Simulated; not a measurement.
tert-butylamine on a (110) slab of Li (Im-3m (No. 229)), 3 planes, outer planes Li (top) and Li (bottom), 1 a cell of 70.4 Å², relaxed and still whole (its atoms last):

```
Li C N H
1.0
     8.63874    0.00000    0.00000
    -2.87958    8.14468    0.00000
     0.00000    0.00000   27.05253
Li C N H
27 4 1 11
Direct
  0.16667 0.16667 0.29572
  0.16667 0.50000 0.29572
  0.16667 0.83333 0.29572
  0.50000 0.16667 0.29572
  0.50000 0.50000 0.29572
  0.50000 0.83333 0.29572
  0.83333 0.16667 0.29572
  0.83333 0.50000 0.29572
  0.83333 0.83333 0.29572
  0.32799 0.33666 0.37982
  0.32857 0.66709 0.37991
  0.32980 0.99918 0.37872
  0.66055 0.34151 0.37876
  0.66251 0.67341 0.38016
  0.67229 0.01427 0.38476
  0.98668 0.32847 0.38592
  0.99916 0.67030 0.37971
  0.99915 0.00081 0.38043
  0.49557 0.50333 0.46617
  0.48503 0.83176 0.46460
  0.48843 0.17078 0.46024
  0.82789 0.51131 0.46188
  0.82538 0.84103 0.46477
  0.82236 0.17717 0.48537
  0.16556 0.51459 0.46710
  0.15882 0.84499 0.46571
  0.15996 0.17599 0.46406
  0.74138 0.18582 0.64852
  0.84012 0.18090 0.60176
  0.99603 0.33123 0.59975
  0.88299 0.02290 0.60041
  0.74140 0.18343 0.55653
  0.81291 0.18389 0.68197
  0.62773 0.07941 0.64992
  0.70790 0.29791 0.64944
  0.06881 0.32794 0.56659
  0.07310 0.33530 0.63233
  0.96667 0.44566 0.59864
  0.95485 0.01846 0.56714
  0.77157 0.91382 0.60009
  0.95624 0.01508 0.63290
  0.63305 0.08634 0.55810
  0.70550 0.28561 0.55760
```

All numbers below come from DFT PBE+D3(BJ), scalar-relativistic, plane waves, PAW. Settings: cutoff 420 eV, Γ-centred mesh 3×3×1 on the computed 43-atom cell, Gaussian smearing of 0.10 eV; no spin polarisation. A dipole correction removes the field between periodic images along c.

It binds with 0.89 eV a molecule against the clean slab and the free molecule (no zero-point or thermal terms); its shortest contact is N–Li 2.06 Å. Take first-order desorption with no barrier to adsorption, no reaction on the face and an assumed prefactor of 10^13 s⁻¹.

(1) How long does a molecule stay at 400 K?

(2) Where does its peak lie in a desorption experiment heated at 5 K/s?

(3) Is this physisorption or chemisorption?

The molecule may also break up before it leaves, which wasn't tried.

Spin polarisation was left out, and a magnetic state may lie lower.

Results:

(1) τ = ν⁻¹·exp(E/k_BT) with k_BT = 0.0345 eV: E/k_BT = 25.8, so τ ≈ 2×10^-2 s. At about one hit a site a second (10⁻⁶ mbar) the coverage is near τ × 1 s⁻¹, so a layer needs roughly 6×10^-5 mbar.

(2) The peak obeys E/(k_B·T_p²) = (ν/β)·exp(−E/k_BT_p). Solving gives T_p ≈ 336 K (E/k_BT_p = 30.7). An error of 0.1 eV in E moves it by about 38 K, and larger molecules have larger prefactors, which lowers it.

(3) The tightest contact, N–Li 2.06 Å, is 1.03 times the sum of covalent radii, and deformation and lateral interaction add up to +0.07 eV. This is chemisorption.

Wall time of the runs, where recorded: PBE+D3(BJ) cell relaxation, 1.9 s on one thread; PBE+D3(BJ) single point (3 runs, 16 to 43 atoms), 8.4 to 23 s each on 4 threads; PBE+D3(BJ) relaxation (5 runs, 16 to 43 atoms), 18 s to 24 min each on 2 to 4 threads. They ran on various AMD EPYC, Arm Neoverse and Intel Xeon processors. Launch command of the longest: `dft run input.yaml --threads 4 --pin off --max-ram 12288MiB --backend cpu --events-out ev --progress --plain --runs-dir out`. The times give a sense of scale, and aren't a controlled comparison. The hosts were shared, so the times are rough. The program was a development build.
